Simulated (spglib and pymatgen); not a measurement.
```cif
data_O8Te4
_chemical_formula_sum 'Te4 O8'
_space_group_name_H-M_alt 'P41212'
_space_group_IT_number 92
_space_group_name_Hall 'P 4abw 2nw'
_cell_length_a 4.83262
_cell_length_b 4.83262
_cell_length_c 7.65129
_cell_angle_alpha 90.000
_cell_angle_beta 90.000
_cell_angle_gamma 90.000
loop_
_atom_site_label
_atom_site_type_symbol
_atom_site_symmetry_multiplicity
_atom_site_Wyckoff_symbol
_atom_site_fract_x
_atom_site_fract_y
_atom_site_fract_z
_atom_site_occupancy
Te1 Te 4 a 0.02773 0.02773 0.00000 1
O1 O 8 b 0.13926 0.26021 0.18488 1
```

### Question
Decompose the zone-centre vibrations into irreducible representations and say which are IR or Raman active.

### Answer
Point group 422, 12 atoms in the primitive cell, 36 modes. Γ = 4A1 + 5A2 + 5B1 + 4B2 + 9E. Acoustic: A2 + E. IR active: 4A2 + 8E. Raman active: 4A1 + 5B1 + 4B2 + 8E. Silent: none. (Labels as in phonopy's character tables, standard setting.)

### Question
Can this crystal be polar, piezoelectric or chiral, and how many independent tensor components has it?

### Answer
- Point group: 422
- Centre of inversion: no
- Chiral (Sohncke) group: yes
- Spontaneous polarisation: forbidden
- Dielectric tensor: 2 independent; non-zero ε11, ε22, ε33
- Piezoelectric tensor: 1 independent; non-zero d14, d25
- Elastic tensor: 6 independent; non-zero C11, C12, C13, C22, C23, C33, C44, C55, C66

(Cartesian frame: a along x, b in the xy plane; Voigt indices.)

Structure: Materials Project mp-557, relaxed with DFT. Analysis: spglib and pymatgen, 0.01 Å.
